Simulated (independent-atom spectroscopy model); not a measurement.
X-ray reflectivity of TaN / Ru / Al₂O₃

Simulated: specular X-ray reflectivity by Parratt recursion with Névot-Croce roughness and Henke factors; no beam divergence or background; θ is the grazing angle of incidence, not 2θ. Photon energy 8047.8 eV; layers from the top.

```csv
layer,density (g/cm³),thickness (nm),roughness of its top (nm)
TaN,13.48,39.8,0.11
Ru,12.21,38.6,0.38
Al₂O₃,3.95,substrate,0.28
```

(θ (°), log₁₀ R): (0.060, -0.01), (0.070, -0.01), (0.080, -0.01), (0.090, -0.01), (0.100, -0.01), (0.110, -0.02), (0.120, -0.02), (0.130, -0.02), (0.140, -0.02), (0.150, -0.02), (0.160, -0.02), (0.170, -0.03), (0.180, -0.03), (0.190, -0.03), (0.200, -0.03), (0.210, -0.03), (0.220, -0.03), (0.230, -0.04), (0.240, -0.04), (0.250, -0.04), (0.260, -0.04), (0.270, -0.05), (0.280, -0.05), (0.290, -0.05), (0.300, -0.05), (0.310, -0.06), (0.320, -0.06), (0.330, -0.06), (0.340, -0.07), (0.350, -0.07), (0.360, -0.08), (0.370, -0.08), (0.380, -0.09), (0.390, -0.10), (0.400, -0.11), (0.410, -0.12), (0.420, -0.13), (0.430, -0.15), (0.440, -0.17), (0.450, -0.21)

Away from its ends the grid shows no minima deeper than 0.02 in log₁₀ R, and log₁₀ R is -0.2 at 0.45°.
